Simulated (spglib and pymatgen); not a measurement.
# CdGeO3 in R-3

Space group R-3, hexagonal axes (No. 148); a = 5.1944 Å, b = 5.1944 Å, c = 15.2569 Å, α = 90.00°, β = 90.00°, γ = 120.00°

```
atom  site  symmetry       x       y       z
----  ----  --------  ------  ------  ------
Cd      6c        3.  0.0000  0.0000  0.3674
Ge      6c        3.  0.0000  0.0000  0.1595
O      18f         1  0.3226  0.0500  0.2377
```

The cell is strained by -2 % along [010]; perpendicular directions and fractional coordinates are kept.

### Question
Give the symmetry of the changed crystal and its independent sites.

### Answer
Triclinic, point group -1 (order 2, from 6), Pearson symbol aP10. Sites in one of the equivalent settings:

Space group P-1 (No. 2); a = 5.091 Å, b = 5.169 Å, c = 5.881 Å, α = 64.21°, β = 64.36°, γ = 60.50°

```tsv
atom	site	symmetry	x	y	z
Cd	2i	1	0.6326	0.6326	0.1023
Ge	2i	1	0.1595	0.1595	0.5214
O	2i	1	0.9651	0.1877	0.2869
O	2i	1	0.1877	0.5603	0.2869
O	2i	1	0.4397	0.0349	0.7131
```

Structure: Materials Project mp-8275, relaxed with DFT. (spglib and pymatgen; tolerance 0.01 Å.)
